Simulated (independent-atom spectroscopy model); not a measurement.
Electron backscattering and penetration of MnCrSb₂

Material: MnCrSb₂, density 7.216 g/cm³ (from a DFT-relaxed cell). Monte Carlo simulation with 6000 electron tracks, free-atom Dirac elastic cross sections and the Joy-Luo stopping power; no straggling, secondaries or channelling.

Input settings:

```yaml
task: "sem"
elements: ["Mn", "Cr", "Sb"]
counts: [1, 1, 2]
density: 7.216   # g/cm^3
beam_energy: [20, 30, 50]   # keV
tilt: 0   # deg
```

Beam tilt 0° from the normal.

```tsv
beam (keV)	backscatter coefficient	mean exit energy / beam energy	depth holding 99 % of tracks (nm)	median deposition depth (nm)	radius holding 90 % of exits (nm)
20	0.36	0.72	1300	390	730
30	0.38	0.73	2500	760	1400
50	0.37	0.72	6000	1800	3300
```

Run: 3.4 s of CPU time on 1 thread of Intel(R) Xeon(R) Processor @ 2.60GHz (shared host), peak memory 0.87 GiB.
